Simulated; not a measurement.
LiNbO$_{3}$ in space group R-3c (No. 167; Li on 6a, Nb on 6b, O on 18e) under volume change, DFT-PBEsol with PAW potentials, shape and atoms relaxed at each volume.

| V (Å³/atom) | E − E(relaxed) (meV/atom) | P (GPa) | gap on the k-mesh (eV) |
|---|---|---|---|
| 9.630 | (withheld) | (withheld) | (withheld) |
| 9.947 | 20.4 | 10.96 | 2.70 |
| 10.265 | 4.8 | 4.99 | 2.66 |
| 10.582 | 0.0 | 0.00 | 2.56 |
| 10.899 | (withheld) | (withheld) | (withheld) |
| 11.217 | 16.0 | -7.63 | 2.37 |
| 11.534 | 34.0 | -10.49 | 2.27 |

What belongs in the gaps?


- 10.899, E − E(relaxed) (meV/atom): 4.3
- 10.899, P (GPa): -4.19
- 10.899, gap on the k-mesh (eV): 2.46
- 9.630, E − E(relaxed) (meV/atom): 48.9
- 9.630, P (GPa): 18.02
- 9.630, gap on the k-mesh (eV): 2.75

What does a third-order Birch–Murnaghan fit give for V₀, B₀ and B′?

V₀ = 10.58 Å³/atom, B₀ = 151 GPa, B′ = 5.0.

How does the gap respond to pressure, on average between 9.947 and 11.217 Å³/atom?

dE_g/d ln V ≈ -2.8 eV, so dE_g/dP = −(dE_g/d ln V)/B₀ ≈ 18 meV/GPa (for the gap sampled on this mesh, with B₀ taken for the whole range). The slope is not constant: below 10.265 Å³/atom the gap rises more slowly on compression than it does around equilibrium.

The first step of the workflow began from a Materials Project structure, measured or hypothetical; the Crystallography Open Database files this formula in space group No. 167, but the cells were not matched. It is not the phase usual at ambient conditions (space group No. 161). Symmetry was held in the PBEsol relaxation; whether a distortion lowers the energy is not shown. The run is not spin-polarised. Spin–orbit coupling is left out wherever it is not named.

Potentials: the earlier of the program's two PAW sets. The files were generated under PBE; for other functionals the program regenerates the frozen cores, and for LDA and PBEsol the local potential too.
